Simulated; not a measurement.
KZnF$_{3}$, in the lowest of the structures calculated here: Pm-3m (No. 221), cP5, cubic perovskite type; a = 4.0464 Å, b = 4.0464 Å, c = 4.0464 Å, α = 90.00°, β = 90.00°, γ = 90.00°; K 1a (0.000, 0.000, 0.000); Zn 1b (0.500, 0.500, 0.500); F 3c (0.000, 0.500, 0.500). Method: r2SCAN (plane waves to 500 eV, PAW, scalar-relativistic). Element references, the lowest calculated here: K (the ambient body-centred cubic form, left slightly distorted to C2/m by the relaxation), Zn (P6₃/mmc), F (R-3m, a generated molecular cell); gases are represented by their molecular solids.

Total energies (eV/atom, σ → 0; comparable only within this code, potentials and settings):

```csv
phase,E (eV/atom)
KZnF3 (Pm-3m),-1460.579
K (nearly bcc),-1542.479
Zn (P6₃/mmc),-3325.669
F (R-3m),-806.898
```

What is the formation energy of this Pm-3m form of KZnF3 from the elements?

E_f = -1460.579 − [1 × (-1542.479) + 1 × (-3325.669) + 3 × (-806.898)] / 5 = -2.81 eV/atom (-14.1 eV per formula unit).

Static energies, no anion corrections, no zero-point energy. Values are rounded to 0.01 eV/atom. The compounds carry no spin polarisation.
